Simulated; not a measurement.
InSb:
```xyz
4
Lattice="4.1735 0.0000 0.0000 -2.0867 3.6143 0.0000 0.0000 0.0000 7.3489" Properties=species:S:1:pos:R:3 pbc="T T T"
In     0.0000     0.0000     0.0000
In     0.0000     0.0000     3.6745
Sb     0.0000     2.4095     1.8372
Sb     2.0867     1.2048     5.5117
```

Relaxed with PBEsol. Special points in fractions of this cell's reciprocal vectors: Γ (0.000, 0.000, 0.000); M (0.500, 0.000, 0.000); K (0.333, 0.333, 0.000); A (0.000, 0.000, 0.500); L (0.500, 0.000, 0.500); H (0.333, 0.333, 0.500).

Q: List the band energies nearest the Fermi level at these points for the unnamed program at the PBEsol level (PAW).

A: In eV from the Fermi level; about four levels below and three above (degenerate sets whole), none deeper than 8.9 eV; points with the same levels are listed once.

```tsv
k	below	above
Γ	-6.82 -0.60 -0.57	0.08 0.08 0.70 0.70
M	-4.23 -4.18 -3.48 -1.92	0.40 1.10 1.39
K	-2.74 -2.74 -2.47 -2.47	4.41 4.88 5.18 5.18
A	-4.48 -4.48	0.41 0.41 0.41 0.41
L	-1.13 -1.13 -0.72 -0.72	3.02 3.02 5.27 5.27
H	-3.85 -3.85 -0.24 -0.24	0.21 0.21 1.84 1.84
```

Space group P6_3/mmc (NiAs type). The start of the workflow was typed in or built on a structure type; neither database checked (COD, Materials Project) lists it. It is not the phase usual at ambient conditions (space group No. 216). The cell was relaxed with PBEsol under the symmetry of its start; of distortions, only those at the zone centre were tested. Scalar-relativistic: spin–orbit coupling is off unless named, which matters more the heavier the elements.

Potentials: the earlier of the program's two PAW sets. The files were generated under PBE; for other functionals the program regenerates the frozen cores, and for LDA and PBEsol the local potential too.
